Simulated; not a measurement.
Convergence of SnBi3 with the half-step-shifted k-point mesh

These are results of an electronic-structure code, DFT r2SCAN, scalar-relativistic, plane waves, PAW, not measurements.

```yaml
crystal:
  lattice:
    - [-2.35058, 2.35058, 5.66404]
    - [2.35058, -2.35058, 5.66404]
    - [2.35058, 2.35058, -5.66404]
  atoms:
    - { symbol: Sn, position: [0.00000, 0.00000, 0.00000] }
    - { symbol: Bi, position: [0.50000, 0.50000, 0.00000] }
    - { symbol: Bi, position: [0.25000, 0.75000, 0.50000] }
    - { symbol: Bi, position: [0.75000, 0.25000, 0.50000] }
```

- plane-wave cutoff: 500 eV
- occupation rule: Gaussian smearing, 0.1 eV
- spin treatment: unpolarised

The atoms stay fixed while the half-step-shifted k-point mesh is varied. ΔE is the energy extrapolated to zero smearing, less that of the reference run (12×12×12 Γ-centred mesh, Gaussian smearing 0.1 eV). The cell isn't necessarily relaxed at this level. Spin–orbit coupling is left out. Pressure is positive in compression.

```tsv
shifted mesh	ΔE (meV/atom)	P (GPa)	irreducible points
6×6×6	?	?	?
8×8×8	3.01	-0.65	56
10×10×10	1.95	-0.64	99
```

(1) Fill in the withheld rows.

Answers

(1) The withheld rows:

| shifted mesh | ΔE (meV/atom) | P (GPa) | irreducible points |
| --- | --- | --- | --- |
| 6×6×6 | -3.89 | -0.70 | 28 |

Cost: 3 runs of about 1.2 core-minutes in all, on Oxide Virtual Turin-like Processor (Zen 5) (shared hosts).